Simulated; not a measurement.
The relaxation started from an entry of Materials Project.

One stationary structure of CoAs. Space group Pnma (No. 62). Calculation: PBEsol (plane waves to 420 eV, PAW, scalar-relativistic).

```cif
data_As4Co4
_chemical_formula_sum 'Co4 As4'
_space_group_name_H-M_alt 'P 1'
_space_group_IT_number 1
_cell_length_a 5.23799
_cell_length_b 3.42744
_cell_length_c 5.72393
_cell_angle_alpha 90.000
_cell_angle_beta 90.000
_cell_angle_gamma 90.000
loop_
_space_group_symop_operation_xyz
  'x, y, z'
loop_
_atom_site_label
_atom_site_type_symbol
_atom_site_fract_x
_atom_site_fract_y
_atom_site_fract_z
_atom_site_occupancy
Co1 Co 0.49799 0.75000 0.30401 1
Co2 Co 0.50201 0.25000 0.69599 1
Co3 Co 0.00201 0.25000 0.80401 1
Co4 Co 0.99799 0.75000 0.19599 1
As1 As 0.80189 0.75000 0.58892 1
As2 As 0.19811 0.25000 0.41108 1
As3 As 0.69811 0.25000 0.08892 1
As4 As 0.30189 0.75000 0.91108 1
```

### Question
Estimate the magnetic moment that PBEsol returns for this input.

### Answer
Zero (the starting moments vanished).

No spin polarisation in the result: the starting moments vanished. A magnetic state may lie lower.

The run could not lose the symmetry of its start.
